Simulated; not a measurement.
Relaxed VN (rock salt):

```xyz
2
Lattice="0.0000 2.0584 2.0584 2.0584 0.0000 2.0584 2.0584 2.0584 0.0000" Properties=species:S:1:pos:R:3 pbc="T T T"
N      0.0000     0.0000     0.0000
V      2.0584     2.0584     2.0584
```

Scan: atom 2 (V, nearest neighbour N at 2.058 Å; its periodic images, 2.9 Å or more away, move with it) is displaced along Cartesian [111], direction (0.577, 0.577, 0.577) in Cartesian axes, by s. The other atoms stay.

These are PBE (plane waves to 420 eV, PAW, scalar-relativistic) values and carry that method's errors. k mesh 16×16×16 (Γ-centred), Fermi-Dirac smearing 0.05 eV. E stands for the smeared free energy. With partly filled bands, energies and forces of such displacements shift with the k mesh and the smearing. VN is run without spin polarisation. VN was relaxed with its symmetry unable to fall. The zero of ΔE is the undisplaced structure.

The scan covers s from -0.410 to 0.410 Å in 11 points.

Question: Is this a single well or a double well?

Answer: A single well with its minimum at or next to zero displacement.

Question: Is the energy the same for equal positive and negative displacements?

Answer: Even: the same for both signs. With its periodic images moving along, the atom's site symmetry in this cell is m-3m.

Question: What force acts on the atom along the line at s = -0.410 Å?

Answer: 3.18 eV/Å.

Question: What is the energy change at s = 0.410 Å?

Answer: 593 meV/cell.

Question: What is the force constant k = d²E/ds² of this move at s = 0?

Answer: 5.00 eV/Å².

(A displaced cell: forces are minus the slopes of the energy, force constants its curvatures, and phonons follow from these.)
